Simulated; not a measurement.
FeCo (CsCl type), relaxed with PBE (plane waves, PAW): a = 2.8448 Å, b = 2.8448 Å, c = 2.8448 Å, α = 90.00°, β = 90.00°, γ = 90.00°.

```
Property                                                                        Value
---------------------------  --------------------------------------------------------
ΔH_f (eV/atom)                                                                  -0.07
B₀ by P(V) fit (GPa)                                                              193
spin order and moments (μB)  ferromagnetic; net 2.27 per atom; largest site about 2.9
```

Task: The same phase is relaxed and computed with PBEsol in the same code. What are the cell and these values now?

Result: a = b = c = 2.8003 Å, α = β = γ = 90.00°.

- ΔH_f (eV/atom) = -0.03
- B₀ by P(V) fit (GPa) = 216
- spin order and moments (μB) = ferromagnetic; net 2.22 per atom; largest site about 2.8

Spin orders computed, not proven ground states: FeCo, CsCl type with PBE ferromagnetic; FeCo, CsCl type with PBEsol ferromagnetic. All cells were relaxed under the symmetry of their starts (and spin orders); stability against distortions was not tested throughout.

Potentials: the earlier of the program's two PAW sets. The files were generated under PBE; for other functionals the program regenerates the frozen cores, and for LDA and PBEsol the local potential too.

The program is a plane-wave DFT code.

Formation energies count from the lowest solids of the elements computed at the same level, not from gases.
